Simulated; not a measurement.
A run. Input:

Input:
```yaml
crystal:
  lattice:
    - [2.9148098758, 0.0, 0.0]
    - [-1.4574049379, 2.5242993996, 0.0]
    - [0.0, 0.0, 38.0]
  periodic: [true, true, false]
  atoms:
    - { symbol: F, position: [0.3333333333, 0.6666666667, 0.4239165607] }
    - { symbol: Nb, position: [0.6666666667, 0.3333333333, 0.4630945078] }
    - { symbol: N, position: [0.0, 0.0, 0.5] }
    - { symbol: Nb, position: [0.3333333333, 0.6666666667, 0.5369054922] }
    - { symbol: F, position: [0.6666666667, 0.3333333333, 0.5760834393] }
kpoints:
  mp_grid: { grid: [24, 24, 1] }
hamiltonian:
  xc: pbe
  pseudopotentials: { kind: paw }
scf:
  occupations: { method: fermi_dirac, width: 0.1 }
phonons:
  method: dfpt
  response_accuracy: low
  eigenvectors: true
  rigid_motions: translations
```

Output (shortened):

```
Pseudopotential: F, paw, valence charge 7
Pseudopotential: Nb, paw, valence charge 13
Pseudopotential: N, paw, valence charge 5
Functional definition: PBE
Crystal: 5 atoms, lattice volume = 279.598 Å³
Basis set: ecut = 420 eV, 5407 PW (Γ), exchange–correlation on 40×40×512 points (8 copies of the dense FFT grid, shifted against one another)
Bands: 28, of which v1, the nominal top of the filled ones, is band 23 counted from 1 (22 counted from 0)
Symmetry: 12 space group operations
k-points: 157 of 576 (irreducible under 2 space group operations, time reversal used)
SCF iter   1: F=—  HF=-11108.192043 eV  |F-HF|=—  |Δ(HF+E_count)|=         —  Δρ=4.17e-3  dr2=5.11e-2  ethr=1.77e-3  ⟨swp⟩=13.8  Hψ=34797  notcnv=0
preconditioner: auto → LDOS
SCF iter   2: F=—  HF=-11108.182077 eV  |F-HF|=—  |Δ(HF+E_count)|=   9.97e-3  Δρ=2.00e-3  dr2=8.27e-3  ethr=1.14e-4  ⟨swp⟩=3.2  Hψ=12553  notcnv=0
SCF iter   3: F=—  HF=-11108.180766 eV  |F-HF|=—  |Δ(HF+E_count)|=   1.31e-3  Δρ=2.76e-4  dr2=1.78e-4  ethr=1.84e-5  ⟨swp⟩=3.5  Hψ=10327  notcnv=0
SCF iter   4: F=—  HF=-11108.180865 eV  |F-HF|=—  |Δ(HF+E_count)|=   9.89e-5  Δρ=9.16e-5  dr2=1.42e-5  ethr=3.96e-7  ⟨swp⟩=3.9  Hψ=11314  notcnv=0
SCF iter   5: F=—  HF=-11108.180864 eV  |F-HF|=—  |Δ(HF+E_count)|=   1.00e-6  Δρ=3.02e-5  dr2=1.43e-6  ethr=3.16e-8  ⟨swp⟩=3.7  Hψ=11272  notcnv=0
SCF iter   6: F=—  HF=-11108.181072 eV  |F-HF|=—  |Δ(HF+E_count)|=   2.08e-4  Δρ=5.76e-6  dr2=5.74e-8  ethr=3.19e-9  ⟨swp⟩=3.4  Hψ=9622  notcnv=0
SCF iter   7: F=—  HF=-11108.181072 eV  |F-HF|=—  |Δ(HF+E_count)|=   3.01e-7  Δρ=1.93e-6  dr2=7.99e-9  ethr=1.28e-10  ⟨swp⟩=3.4  Hψ=10638  notcnv=0
SCF iter   8: F=—  HF=-11108.181072 eV  |F-HF|=—  |Δ(HF+E_count)|=   4.29e-8  Δρ=3.73e-7  dr2=1.19e-10  ethr=1.78e-11  ⟨swp⟩=3.4  Hψ=10460  notcnv=0
SCF iter   9: F=-11108.181072 eV  HF=-11108.181072 eV  |F-HF|=4.49e-10  |Δ(HF+E_count)|=   1.79e-8  Δρ=8.15e-8  dr2=7.82e-12  ethr=1.00e-12  ⟨swp⟩=16.1  Hψ=41783  notcnv=0
SCF 1 converged in 9 iterations: F = -11108.181072 eV  dr2 = 7.82e-12
DFPT response loops at Γ: preconditioner auto → none (partly filled bands, converged f_vac=0.781); β = 0.50; Broyden in place of MSR1
SCF converged after 9 iterations
Free energy (F): -11108.181072 eV
Harris-Foulkes:  -11108.181072 eV  (|F-HF|=4.49e-10)
Internal energy: -11108.109610 eV  (E = F + TS)
E sigma→0 (E₀):  -11108.145341 eV
Entropy (-TS):   -0.071463 eV (-14.293 meV/atom)
Fermi energy:    -5.087552 eV
--- Per-component energies (eV) ---
  E_band       = -1099.980443
  E_kinetic    = 1335.521112
  E_local      = -182216.029068  (includes V_loc(G=0)·N_el)
  E_nonlocal   = 431.760265
  E_hartree    = 90210.697479
  E_xc         = -571.304067
  E_vxc        = -707.808512  (∫ρ·V_xc dr)
  E_paw        = -6674.303942  (= ΣΔE_a)
  E_vpaw       = -364.823435  (= ΣTr[D̂ρ^β])
  E_aug_tail   = 0.004214  (compensation charges beyond the density's cutoff)
  E_ewald      = 86375.544397
  E_smearing   = -0.071463  (= −TS)
  E_closure    = 0.000000  (closes the sum)
  Σ components = -11108.181072   (vs F -11108.181072, Δ=0.00e0)
  [band-id]    e_kinetic+e_local+e_nonlocal+2·e_hartree+e_vxc+e_vpaw+e_augmentation_tail = -1099.980466   (vs E_band -1099.980443, Δ=-2.28e-5)
--- Band table (eV; the first three rows and the last of 157) ---
  k-point 0: bands = ["-61.2218", "-61.1834", "-37.8020", "-37.3984", "-36.6649", "-36.6649", "-36.6491", "-36.6491", "-30.4069", "-30.3672", "-21.3783", "-13.5352", "-12.5093", "-11.5720", "-11.5720", "-11.4003", "-11.4003", "-10.9160", "-9.3406", "-9.3406", …
  k-point 1: bands = ["-61.2186", "-61.1806", "-37.7948", "-37.3948", "-36.6886", "-36.6729", "-36.6707", "-36.6529", "-30.4015", "-30.3636", "-21.3670", "-13.4931", "-12.5172", "-11.5769", "-11.5698", "-11.4843", "-11.4036", "-10.8801", "-9.4331", "-9.3536", …
  k-point 2: bands = ["-61.2093", "-61.1721", "-37.7737", "-37.3844", "-36.7580", "-36.7415", "-36.6872", "-36.6646", "-30.3864", "-30.3532", "-21.3344", "-13.3719", "-12.5379", "-11.6826", "-11.5892", "-11.5651", "-11.4137", "-10.8301", "-9.6803", "-9.3897", …
  k-point 156: bands = ["-61.0284", "-61.0158", "-37.7406", "-37.6983", "-37.3058", "-37.2250", "-37.2240", "-37.1177", "-30.2037", "-30.1976", "-20.7588", "-13.0234", "-12.7927", "-12.4725", "-12.2462", "-12.1151", "-12.0950", "-11.5028", "-11.0525", …
--- Phonons (Γ-DFPT): 6 representative perturbations + reference, on 157 of 576 k-points (Σ response iterations 30) ---
  ASR residual: 4.106e-4 → 0.000e0 eV/Å²; symmetrization residual: 2.015e-4 eV/Å²
  ASR residual per site (eV/Å²): 1.21e-4 4.11e-4 2.14e-4 4.11e-4 1.21e-4
  Γ frequencies (cm⁻¹): 0.00 0.00 0.00 118.61 118.61 192.06 225.22 225.22 243.62 243.62 441.04 441.04 473.56 482.80 577.01
  non-analytic LO–TO correction: not included (Born effective charges unavailable; polar crystals: no LO–TO splitting at Γ)
```

Cost: very roughly 16 core-minutes on shared cores.

Space group P-3m1 (M2XT2 MXene (fcc sites)-type). The layer was typed in or built on a layer type; whether it exists free-standing was not checked. The PBE relaxation kept the symmetry of its start; the real Γ frequencies show it stable against small atomic displacements that repeat in every cell, while distortions in larger cells were not tested here. The run is not spin-polarised. With an odd number of electrons in the cell and no spin polarisation, the count alone makes it a metal. As this level gives no gap, phonon frequencies hold no LO–TO term and depend on the k-mesh and smearing (Fermi–Dirac, 0.1 eV here). Spin–orbit coupling is left out wherever it is not named.

Potentials: the later of the program's two PAW sets.

The program is a plane-wave DFT code.
